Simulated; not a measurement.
Ge2H:
```xyz
12
Lattice="4.0683 0.0000 0.0000 0.0000 7.8765 0.0000 0.0000 0.0000 41.0000" Properties=species:S:1:pos:R:3 pbc="T T F"
H      0.0000     4.7848    17.2745
Ge     0.0000     5.5481    18.6301
H      0.0000     0.5837    16.8676
Ge     0.0000     0.1551    18.3605
Ge     2.0342     5.0469    19.9626
Ge     2.0342     0.8348    19.5774
Ge     2.0342     7.0417    21.4226
Ge     2.0342     2.8295    21.0374
H      0.0000     7.2927    24.1324
Ge     0.0000     7.7213    22.6395
H      0.0000     3.0917    23.7255
Ge     0.0000     2.3283    22.3699
```
Free-standing layer in the xy plane with vacuum along z and no interaction between images.

Relaxed with PBE. Special points in fractions of this cell's reciprocal vectors: Γ (0.000, 0.000, 0.000); X (0.500, 0.000, 0.000); S (0.500, 0.500, 0.000); Y (0.000, 0.500, 0.000).

Task: List the band energies nearest the valence-band maximum at these points for the unnamed program at the PBE level (PAW).

Result: In eV from the valence-band maximum; about four levels below and three above (degenerate sets whole), none deeper than 8.9 eV; points with the same levels are listed once.

| k | below | above |
|---|---|---|
| Γ | -0.84 -0.54 -0.49 -0.45 | 1.41 1.54 1.77 |
| X | -2.25 -2.06 -1.53 -0.46 | 1.10 2.61 2.87 |
| S | -1.87 -1.82 -1.61 -1.59 | 2.08 2.22 2.63 |
| Y | -1.40 -1.00 -0.58 0.00 | 1.22 1.47 1.50 |

Space group P2/m (H-ended (001) 2×1 sheet of 4 planes). The layer was typed in or built on a layer type; whether it exists free-standing was not checked. Symmetry was held in the PBE relaxation; whether a distortion lowers the energy is not shown. Scalar-relativistic: spin–orbit coupling is off unless named, which matters more the heavier the elements.

Potentials: the later of the program's two PAW sets.
